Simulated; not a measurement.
AlN (rock salt, space group No. 225) at seven volumes, the unnamed program at the LDA level (PAW), scaled uniformly. One row is withheld.

```json
[
 {"V (Å³/atom)": "7.336", "P (GPa)": "31.38", "gap on the k-mesh (eV)": "4.95"},
 {"V (Å³/atom)": "7.578", "P (GPa)": "19.33", "gap on the k-mesh (eV)": "5.02"},
 {"V (Å³/atom)": "7.820", "P (GPa)": "?", "gap on the k-mesh (eV)": "?"},
 {"V (Å³/atom)": "8.061", "P (GPa)": "0.00", "gap on the k-mesh (eV)": "4.71"},
 {"V (Å³/atom)": "8.303", "P (GPa)": "-7.71", "gap on the k-mesh (eV)": "4.42"},
 {"V (Å³/atom)": "8.545", "P (GPa)": "-14.36", "gap on the k-mesh (eV)": "4.15"},
 {"V (Å³/atom)": "8.787", "P (GPa)": "-20.09", "gap on the k-mesh (eV)": "3.90"}
]
```

Task: Fit the shown pressures and predict the withheld one.

Result: P = (3/2)B₀(x^(7/2) − x^(5/2))[1 + (3/4)(B′ − 4)(x − 1)] with x = (V₀/V)^(2/3). Least squares on the six rows gives V₀ = 8.061 Å³/atom, B₀ = 276 GPa, B′ = 3.95. At V = 7.820, x = 1.0204 and P = 8.90 GPa. The run itself gave 8.95 GPa.

Task: Do the same for the gap.

Result: A parabola in y = ln(V/V₀) gives E_g = 4.69 + (-6.5)y + (-35)y² eV; at y = -0.0304 that is 4.86 eV. The run gave 5.01 eV, so one smooth curve does not hold; the edges may move to other bands or points.

Space group Fm-3m (rock salt). This is a known high-pressure phase of the composition, relaxed here at zero pressure and then scaled to the volumes above, all without temperature. The LDA relaxation started from a trigonal HgO-type cell (space group No. 152) and ended in rock salt; phonons on a q-mesh show no instability. The volume moved by -39 % from the start of the relaxation.

Potentials: the earlier of the program's two PAW sets. The files were generated under PBE; for other functionals the program regenerates the frozen cores, and for LDA and PBEsol the local potential too.
